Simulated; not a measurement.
FeSi in space group P-6m2 (No. 187; Fe on 1a, Si on 1f) at seven volumes, DFT-PBE with PAW potentials, shape and atoms relaxed at each. One row is withheld.

```tsv
V (Å³/atom)	P (GPa)
10.338	20.53
10.679	11.67
11.020	?
11.361	0.00
11.702	-5.14
12.042	-9.49
12.383	-13.07
```

Fit the shown pressures and predict the withheld one.

P = (3/2)B₀(x^(7/2) − x^(5/2))[1 + (3/4)(B′ − 4)(x − 1)] with x = (V₀/V)^(2/3). Least squares on the six rows gives V₀ = 11.340 Å³/atom, B₀ = 179 GPa, B′ = 4.37. These are effective values, since the fit joins non-magnetic cells (the two smallest) to ferromagnetic ones, and they belong to neither state alone. At V = 11.020, x = 1.0193 and P = 5.45 GPa. The run itself gave 5.52 GPa.

A made-up cell: these elements were put on the sites of a structure type; neither database checked (COD, Materials Project) lists it. COD files the formula under space group No. 198, so this cell is another polymorph or a model. Its standing as an ambient phase is unchecked. Symmetry was held in the PBE relaxation; its stability against distortions is not shown here. The Fe moment shrinks on compression and is gone at the two smallest volumes; the other five cells are ferromagnetic. That order was chosen from 4 collinear starts compared on coarse meshes (ties went to the first, and starts can fall back to one state), not a proven ground state.

Potentials: the later of the program's two PAW sets.
